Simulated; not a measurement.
SnS:
```
CELL_PARAMETERS angstrom
     11.41056     0.00000     0.00000
      0.00000     3.95954     0.00000
      0.00000     0.00000     4.52712
ATOMIC_POSITIONS crystal
  Sn 0.62256 0.25000 0.36117
  Sn 0.37744 0.75000 0.63883
  Sn 0.87744 0.75000 0.86117
  Sn 0.12256 0.25000 0.13883
  S  0.34804 0.25000 0.01773
  S  0.65196 0.75000 0.98227
  S  0.15196 0.75000 0.51773
  S  0.84804 0.25000 0.48227
```

Relaxed with r²SCAN+D4.

Q: Map the valence electron density (e/Å³), cut off at 0.9 on the plane through (0.623, 0.250, 0.361) spanned by u = [1, 0, 0] and v = [0, 0, 1] in lattice vectors, from the unnamed program at the r²SCAN+D4 level (PAW).

A: x is the fraction of u, y of v (the angle between them is 90°; rows are the nearest grid lines); atoms in the plane: Sn at (0.00, 0.00), Sn at (0.50, 0.78), S at (0.73, 0.66), S at (0.23, 0.12).
```
y \ x   0.000  0.100  0.175  0.275  0.375  0.450  0.550  0.625  0.725  0.825  0.900   1.00
------  -----  -----  -----  -----  -----  -----  -----  -----  -----  -----  -----  -----
1.00    0.900  0.367  0.900  0.900  0.074  0.236  0.230  0.061  0.089  0.054  0.321  0.900
0.913   0.900  0.242  0.384  0.379  0.098  0.900  0.900  0.131  0.303  0.085  0.243  0.900
0.826   0.900  0.121  0.126  0.123  0.133  0.900  0.900  0.274  0.900  0.164  0.130  0.900
0.783   0.434  0.085  0.073  0.074  0.143  0.900  0.900  0.361  0.900  0.220  0.091  0.434
0.696   0.128  0.049  0.033  0.040  0.136  0.900  0.900  0.472  0.317  0.311  0.049  0.128
0.609   0.060  0.034  0.028  0.041  0.099  0.599  0.537  0.403  0.386  0.291  0.031  0.060
0.522   0.039  0.029  0.046  0.060  0.060  0.211  0.176  0.234  0.900  0.186  0.023  0.039
0.478   0.036  0.030  0.068  0.082  0.046  0.126  0.105  0.161  0.855  0.136  0.022  0.036
0.391   0.054  0.046  0.180  0.190  0.031  0.047  0.045  0.071  0.302  0.071  0.030  0.054
0.304   0.147  0.096  0.493  0.498  0.032  0.027  0.034  0.036  0.107  0.047  0.060  0.147
0.217   0.501  0.198  0.900  0.900  0.043  0.030  0.044  0.027  0.050  0.042  0.127  0.501
0.174   0.900  0.264  0.900  0.900  0.050  0.038  0.054  0.027  0.040  0.043  0.176  0.900
0.0870  0.900  0.375  0.900  0.900  0.062  0.080  0.095  0.035  0.040  0.045  0.281  0.900
0.000   0.900  0.367  0.900  0.900  0.074  0.236  0.230  0.061  0.089  0.054  0.321  0.900
```

The density is the valence pseudo-density with augmentation charge, so density and ELF within about 1 Å of a nucleus are not all-electron values.

Space group Pnma. Symmetry was held in the r²SCAN+D4 relaxation; of distortions, only those at the zone centre were tested. Scalar-relativistic: spin–orbit coupling is off unless named, which matters more the heavier the elements.

Potentials: the earlier of the program's two PAW sets.
